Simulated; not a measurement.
According to r²SCAN+D4 (plane waves, PAW), BN in the hexagonal phase (P6_3mc; Pearson symbol hP12) relaxes to a = 2.498 Å, c = 19.778 Å. B on 2a has 3 nearest neighbours from 1.44 Å (trigonal planar); N on 2b has 3 nearest neighbours from 1.44 Å (trigonal planar); B on 2b has 3 nearest neighbours from 1.44 Å (trigonal planar); N on 2b has 3 nearest neighbours from 1.44 Å (trigonal planar). Its formation energy from the elements is -134 kJ/mol-atom, with no fitted shifts.

The Kohn–Sham gap is 4.70 eV (indirect). The valence maximum lies on the K–Γ line, 7 % of the way from K and the conduction minimum at M (3 equivalent valleys). The screened hybrid HSE06 puts the gap at 5.46 eV. The electron mass is 0.25, 0.99, 2.3 mₑ (principal values). The hole mass is 0.66, 3.1, 5.3 mₑ (principal values).

The bulk modulus is 31.8 GPa. The relaxed-ion elastic constants in GPa are C11 = 924, C12 = 202, C13 = -1.1, C33 = 33.6, C44 = 5.7. Bader charges are B +2.30, N -2.30 e.

The start of the workflow was typed in or built on a structure type. Its sites differ from those of the usual phase in this space group: another stacking or structure type. The cell was relaxed with r²SCAN+D4 under the symmetry of its start; whether a distortion lowers the energy is not shown. The references are the lowest solids computed at this level, not always the standard phases (solids in place of the gases).

Potentials: the earlier of the program's two PAW sets. The files were generated under PBE; for other functionals the program regenerates the frozen cores, and for LDA and PBEsol the local potential too.
